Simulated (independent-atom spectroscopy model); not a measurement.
**X-ray reflectivity of CaF₂ / SiC**

Calculated: specular X-ray reflectivity by Parratt recursion with Névot-Croce roughness and Henke factors; no beam divergence or background; θ is the grazing angle of incidence, not 2θ. Photon energy 10000 eV; layers from the top.

| layer | density (g/cm³) | thickness (nm) | roughness of its top (nm) |
| --- | --- | --- | --- |
| CaF₂ | 2.87 | 35.4 | 0.28 |
| SiC | 3.21 | substrate | 0.62 |

```
θ (°)  log₁₀ R
 0.07    -0.01
 0.09    -0.01
 0.11    -0.01
 0.13    -0.02
 0.15    -0.03
 0.17    -0.04
 0.19    -0.07
 0.21    -0.50
 0.23    -0.92
 0.25    -1.45
 0.27    -1.36
 0.29    -1.54
 0.31    -1.92
 0.33    -2.00
 0.35    -1.95
 0.37    -2.10
 0.39    -2.38
 0.41    -2.49
 0.43    -2.42
 0.45    -2.47
 0.47    -2.67
 0.49    -2.87
 0.51    -2.84
 0.53    -2.80
 0.55    -2.89
 0.57    -3.10
 0.59    -3.21
 0.61    -3.14
 0.63    -3.13
 0.65    -3.24
 0.67    -3.43
 0.69    -3.48
 0.71    -3.41
 0.73    -3.41
 0.75    -3.54
 0.77    -3.70
 0.79    -3.72
 0.81    -3.65
 0.83    -3.67
 0.85    -3.80
 0.87    -3.94
 0.89    -3.93
 0.91    -3.87
 0.93    -3.90
 0.95    -4.03
 0.97    -4.14
 0.99    -4.13
 1.01    -4.08
 1.03    -4.12
 1.05    -4.24
```

The reflectivity stays below one half from 0.21° on. Away from its ends the grid shows 9 minima deeper than 0.02 in log₁₀ R, and log₁₀ R is -4.2 at 1.05°.
